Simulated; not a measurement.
An unnamed-code run. Input:

Unnamed-code input:
```yaml
crystal:
  lattice:
    - [4.8447449364, 0.0, 0.0]
    - [0.0, 4.8447449364, 0.0]
    - [0.0, 0.0, 7.703283422]
  atoms:
    - { symbol: Te, position: [0.9700805459, 0.9700805459, 0.5] }
    - { symbol: Te, position: [0.5299194541, 0.4700805459, 0.75] }
    - { symbol: Te, position: [0.0299194541, 0.0299194541, 0.0] }
    - { symbol: Te, position: [0.4700805459, 0.5299194541, 0.25] }
    - { symbol: O, position: [0.7379988736, 0.861129952, 0.3159808785] }
    - { symbol: O, position: [0.638870048, 0.2379988736, 0.5659808785] }
    - { symbol: O, position: [0.2620011264, 0.138870048, 0.8159808785] }
    - { symbol: O, position: [0.361129952, 0.7620011264, 0.0659808785] }
    - { symbol: O, position: [0.2379988736, 0.638870048, 0.4340191215] }
    - { symbol: O, position: [0.138870048, 0.2620011264, 0.1840191215] }
    - { symbol: O, position: [0.7620011264, 0.361129952, 0.9340191215] }
    - { symbol: O, position: [0.861129952, 0.7379988736, 0.6840191215] }
kpoints:
  mp_grid: { grid: [6, 6, 4] }
hamiltonian:
  xc: r2scan
  pseudopotentials: { kind: paw }
scf:
  occupations: { method: gaussian, width: 0.01 }
relax:
  f_tol: 0.01
  max_steps: 60
  cell: { stress_tol: 0.015 }
output: { eigenvalues: true }
```

Output (shortened):

```
Relaxation: its limit of steps is 60 (relax.max_steps)
Pseudopotentials: kind: paw
Pseudopotential: Te, paw, valence charge 16
Pseudopotential: O, paw, valence charge 6
Functional definition: r2SCAN
Crystal: 12 atoms, lattice volume = 180.808 Å³
Basis set: ecut = 500 eV, 4605 PW (Γ), exchange–correlation on 144×144×240 points (64 copies of the dense FFT grid, shifted against one another)
Bands: 68, of which v1, the nominal top of the filled ones, is band 56 counted from 1 (55 counted from 0)
Symmetry: 8 space group operations
Space group: P41212 (ITA 92), of the structure as read, at distance tolerance 5.7e-5 Å
k-points: 30 of 144 (time reversal used)
PAW frozen core: Te, regenerated for the run's functional
PAW frozen core: O, regenerated for the run's functional
Initial wavefunctions: pseudopotential atomic-orbital guess
Eigensolver: davidson
Functional: x = r2scan, c = r2scan; τ floored in thin density (d = 2e-4 eV/Å³)
all-band conjugate gradients solve this SCF's bands
SCF 1 converged in 8 iterations: F = -32519.833865 eV  dr2 = 2.89e-9
relax step   1: F+E_penalty+E_count = -32519.83386452 eV  Δ(F+E_penalty+E_count) = +0.000e0 eV  max|allowed force component| = 1.381e-3 eV/Å  Δτ_max = 0.0000 Å  P = +0.000 GPa  Ω = 180.808 Å³  (8 SCF iters, dr2 threshold 1.00e-7 eV, accepted)
Crystal: 12 atoms, lattice volume = 180.808 Å³
Initial density: handed on by an earlier stage of this run
Initial wavefunctions: pseudopotential atomic-orbital guess (no wavefunctions were taken with the density)
SCF 2 converged in 7 iterations: F = -32519.833865 eV  dr2 = 1.07e-12
relax step   2: F+E_penalty+E_count = -32519.83386452 eV  Δ(F+E_penalty+E_count) = -4.293e-10 eV  max|allowed force component| = 1.391e-3 eV/Å  Δτ_max = 0.0000 Å  P = +0.001 GPa  Ω = 180.808 Å³  stress off target by 6.59e-3 GPa  SCF on the basis re-selected …
SCF converged after 7 iterations
Stability not checked: this state was not tested for a lower state beside it, because too few of the mixer's solves of this state at the end of the SCF gave a …
Free energy (F): -32519.833865 eV
Harris-Foulkes:  -32519.833865 eV  (|F-HF|=1.09e-11)
Internal energy: -32519.833865 eV  (E = F + TS)
E sigma→0 (E₀):  -32519.833865 eV
Fermi energy:    9.204996 eV
--- Per-component energies (eV) ---
  E_band       = -1221.147590
  E_kinetic    = 2135.180116
  E_local      = -7887.157575  (includes V_loc(G=0)·N_el)
  E_nonlocal   = -862.175763
  E_hartree    = 4232.386033
  E_xc         = -1044.894206
  E_vxc        = -1289.940657  (∫ρ·V_xc dr)
  E_paw        = -20029.036644  (= ΣΔE_a)
  E_vpaw       = -1864.329916  (= ΣTr[D̂ρ^β])
  E_aug_tail   = 0.008139  (compensation charges beyond the density's cutoff)
  E_vtau       = 82.495993  (kinetic-family band-sum trace: ∫τ·v_τ [+ j·A + Jᵃ·Aᵃ] dr)
  E_ewald      = -9065.027861
  E_core_change = 0.883895  (= ΣΔE_core)
  E_smearing   =  0.000000  (= −TS)
  E_closure    = 0.000000  (closes the sum)
  Σ components = -32519.833865   (vs F -32519.833865, Δ=0.00e0)
--- Forces (eV/Å), atoms counted from 1 ---
  atom   1  Te    -0.00119631    -0.00119631     0.00000000
  atom   2  Te     0.00119631    -0.00119631     0.00000000
  atom   3  Te     0.00119631     0.00119631     0.00000000
  atom   4  Te    -0.00119631     0.00119631     0.00000000
  atom   5  O      0.00139139     0.00050184     0.00037162
  atom   6  O     -0.00050184     0.00139139     0.00037162
  atom   7  O     -0.00139139    -0.00050184     0.00037162
  atom   8  O      0.00050184    -0.00139139     0.00037162
  atom   9  O      0.00139139    -0.00050184    -0.00037162
  atom  10  O     -0.00050184    -0.00139139    -0.00037162
  atom  11  O     -0.00139139     0.00050184    -0.00037162
  atom  12  O      0.00050184     0.00139139    -0.00037162
  max |Σ_I F_I| component: 3.69e-18 eV/Å
--- Stress (GPa, compression-positive) ---
       -0.002543       0.000000       0.000000
        0.000000      -0.002543       0.000000
        0.000000       0.000000       0.006593
  P = ⅓ Tr σ = 0.0005 GPa (0.005 kbar)
  The stress holds the Pulay correction. Without it, at fixed plane waves, as pw.x and ABINIT print it: P = -0.0721 GPa
  The stress includes an estimate of the error left by incomplete SCF convergence (largest component 0.0000 GPa).
--- Band table (eV; the first three rows and the last of 30) ---
  k-point 0: bands = ["-30.9154", "-30.8991", "-30.8991", "-30.8898", "-30.8498", "-30.8488", "-30.8476", "-30.8476", "-30.7902", "-30.7901", "-30.7857", "-30.7857", "-30.7359", "-30.7328", "-30.7328", "-30.7306", "-30.6671", "-30.6603", "-30.6603", …
  k-point 1: bands = ["-30.9139", "-30.9045", "-30.8948", "-30.8903", "-30.8495", "-30.8486", "-30.8480", "-30.8477", "-30.7896", "-30.7895", "-30.7864", "-30.7863", "-30.7356", "-30.7339", "-30.7319", "-30.7307", "-30.6664", "-30.6623", "-30.6590", …
  k-point 2: bands = ["-30.9099", "-30.9099", "-30.8918", "-30.8918", "-30.8488", "-30.8488", "-30.8481", "-30.8481", "-30.7880", "-30.7880", "-30.7878", "-30.7878", "-30.7349", "-30.7349", "-30.7312", "-30.7312", "-30.6646", "-30.6646", "-30.6583", …
  k-point 29: bands = ["-30.9009", "-30.9009", "-30.9009", "-30.9009", "-30.8485", "-30.8485", "-30.8485", "-30.8485", "-30.7879", "-30.7879", "-30.7879", "-30.7879", "-30.7328", "-30.7328", "-30.7328", "-30.7328", "-30.6616", "-30.6616", "-30.6616", …
  band table: 68 of 68 bands, residual norms ≤ 1.0e-3 eV
--- Relaxed structure (1 steps of the walk, 1 accepted, 1 SCFs on fresh bases) ---
  F+E_penalty+E_count = -32519.83386452 eV   max|allowed force component| = 1.391e-3 eV/Å   (the final SCF, on the basis selected at the relaxed cell)
to start a new deck from the relaxed geometry:
  cell:  # Å, volume = 180.8080 Å³
    - [4.8447449364, 0.0, 0.0]
    - [0.0, 4.8447449364, 0.0]
    - [0.0, 0.0, 7.703283422]
  atoms:
    - { symbol: Te, position: [0.9700805459, 0.9700805459, 0.5] }
    - { symbol: Te, position: [0.5299194541, 0.4700805459, 0.7500000000000001] }
    - { symbol: Te, position: [0.0299194541, 0.0299194541, 0.0] }
    - { symbol: Te, position: [0.4700805459, 0.5299194541, 0.25] }
    - { symbol: O, position: [0.7379988736, 0.861129952, 0.3159808785] }
    - { symbol: O, position: [0.6388700480000001, 0.23799887360000002, 0.5659808785] }
    - { symbol: O, position: [0.2620011264, 0.138870048, 0.8159808785000001] }
    - { symbol: O, position: [0.361129952, 0.7620011264000001, 0.0659808785] }
    - { symbol: O, position: [0.23799887360000002, 0.6388700480000001, 0.4340191215] }
    - { symbol: O, position: [0.138870048, 0.2620011264, 0.1840191215] }
    - { symbol: O, position: [0.7620011264000001, 0.361129952, 0.9340191215] }
    - { symbol: O, position: [0.861129952, 0.7379988736, 0.6840191215] }
```

Cost: very roughly 40 core-seconds on shared cores.

Space group P4_12_12. The workflow started from a Materials Project entry (that database holds measured and hypothetical structures alike); the Crystallography Open Database files this formula in space group No. 92, but the cells were not matched. Its standing as an ambient phase is unchecked. The r²SCAN relaxation kept the symmetry of its start; its stability against distortions is not shown here. Scalar-relativistic: spin–orbit coupling is off unless named, which matters more the heavier the elements.

Potentials: the later of the program's two PAW sets.

The unnamed code is a plane-wave DFT program.
